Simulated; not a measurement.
LiCa2CuN2:
```cif
data_Ca4Cu2Li2N4
_chemical_formula_sum 'Li2 Ca4 Cu2 N4'
_space_group_name_H-M_alt 'P42/mnm'
_space_group_IT_number 136
_space_group_name_Hall '-P 4n 2n'
_cell_length_a 5.26083
_cell_length_b 5.26083
_cell_length_c 6.59354
_cell_angle_alpha 90.000
_cell_angle_beta 90.000
_cell_angle_gamma 90.000
loop_
_atom_site_label
_atom_site_type_symbol
_atom_site_symmetry_multiplicity
_atom_site_Wyckoff_symbol
_atom_site_fract_x
_atom_site_fract_y
_atom_site_fract_z
_atom_site_occupancy
Li1 Li 2 a 0.00000 0.00000 0.00000 1
Ca1 Ca 4 d 0.00000 0.50000 0.25000 1
Cu1 Cu 2 b 0.00000 0.00000 0.50000 1
N1 N 4 f 0.25227 0.25227 0.00000 1
```

Relaxed at zero pressure with plane-wave PAW r²SCAN.

Problem. The volume is lowered by 9 % and shape and atoms relax at that volume. What pressure results, and how do the axes share the change?

Solution. 9.3 GPa; a -2.6 %, b -2.6 %, c -4.1 %; the energy rises by 37 meV/atom.

Problem. The gap sampled on the k-mesh is 1.29 eV before. And after?

Solution. 1.20 eV.

Problem. Give the new structure.

Solution. 
Space group P4₂/mnm (No. 136); a = b = 5.124 Å, c = 6.325 Å, α = β = γ = 90.00°

| atom | site | symmetry | x | y | z |
|---|---|---|---|---|---|
| Li | 2a | m.mm | 0.0000 | 0.0000 | 0.0000 |
| Ca | 4d | -4.. | 0.0000 | 0.5000 | 0.2500 |
| Cu | 2b | m.mm | 0.0000 | 0.0000 | 0.5000 |
| N | 4f | m.2m | 0.2495 | 0.2495 | 0.0000 |

The phase is kept; no other phase was compared at this pressure.

Space group P4_2/mnm. The first step of the workflow began from a Materials Project structure, measured or hypothetical; the Crystallography Open Database copy checked does not list it. With Li and Cu taken as one species the cell has the higher symmetry P4_2/mmc, so it may be an ordered model of a mixed-site phase. Its standing as an ambient phase is unchecked. The cell was relaxed with r²SCAN under the symmetry of its start; its stability against distortions is not shown here. The run is not spin-polarised.

Potentials: the later of the program's two PAW sets.
